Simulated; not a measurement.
Starting cell, ZrSiS (space group P4/nmm):

```xyz
12
Lattice="6.9968 0.0000 0.0000 0.0000 3.4984 0.0000 0.0000 0.0000 7.9735" Properties=species:S:1:pos:R:3 pbc="T T T"
Zr     0.0000     1.7492     5.8095
Zr     3.4984     1.7492     5.8095
Zr     1.7492     0.0000     2.1641
Zr     5.2476     0.0000     2.1641
Si     0.0000     0.0000     0.0000
Si     3.4984     0.0000     0.0000
Si     1.7492     1.7492     0.0000
Si     5.2476     1.7492     0.0000
S      1.7492     0.0000     4.9459
S      5.2476     0.0000     4.9459
S      0.0000     1.7492     3.0277
S      3.4984     1.7492     3.0277
```

The atoms are displaced by Q × the pattern below (from a DFPT mode at X = (0.5, 0.0, 0.0), largest move 1; Q in Å), at fixed cell. It is one choice among 2 degenerate patterns. (q is in reciprocal vectors of the primitive cell; the cell shown is doubled to hold the pattern.)

```json
[
 {"atom": "Zr1", "x": "0.000", "y": "-0.011", "z": "0.000"},
 {"atom": "Zr2", "x": "0.000", "y": "0.011", "z": "0.000"},
 {"atom": "Zr3", "x": "0.000", "y": "-0.037", "z": "0.000"},
 {"atom": "Zr4", "x": "0.000", "y": "0.037", "z": "0.000"},
 {"atom": "Si5", "x": "0.000", "y": "0.059", "z": "0.000"},
 {"atom": "Si6", "x": "0.000", "y": "-0.059", "z": "0.000"},
 {"atom": "Si7", "x": "0.000", "y": "0.199", "z": "0.000"},
 {"atom": "Si8", "x": "0.000", "y": "-0.199", "z": "0.000"},
 {"atom": "S9", "x": "0.000", "y": "1.000", "z": "0.000"},
 {"atom": "S10", "x": "0.000", "y": "-1.000", "z": "0.000"},
 {"atom": "S11", "x": "0.000", "y": "0.296", "z": "0.000"},
 {"atom": "S12", "x": "0.000", "y": "-0.296", "z": "0.000"}
]
```

Method: LDA (plane waves to 420 eV, PAW, scalar-relativistic). k mesh 7×13×6 (Γ-centred), Fermi-Dirac smearing 0.05 eV. The energy includes the smearing's −TS. With partly filled bands, energies and forces of such displacements shift with the k mesh and the smearing. The PAW data are the program's earlier set. ZrSiS is run without spin polarisation. ZrSiS was relaxed with its symmetry unable to fall. ΔE is measured from the undisplaced structure. The last digit holds for this mesh only.

```
Q (Å)    ΔE (meV/cell)
-------  -------------
-0.2800          854.5
-0.2333          593.3
-0.1867       withheld
-0.1400          213.5
-0.0933           94.9
-0.0467           23.7
0.0000             0.0
0.0467            23.7
0.0933            94.9
0.1400           213.5
0.1867        withheld
0.2333           593.3
0.2800           854.5
```

Fit an even polynomial form (powers 2, 4) to the given rows and predict ΔE at Q = -0.1867.

Least squares on the 11 given rows: ΔE = (10900)·Q² + (28.04)·Q⁴, in meV/cell with Q in Å; root-mean-square residual 0.12 meV/cell. At -0.1867 the fit gives 380.0 meV/cell; the calculation gives 379.7 meV/cell, so the interpolation is off by 0.3 (+0.1 %). The quadratic term alone would give 379.9 meV/cell.

(A displaced cell: forces are minus the slopes of the energy, force constants its curvatures, and phonons follow from these.)
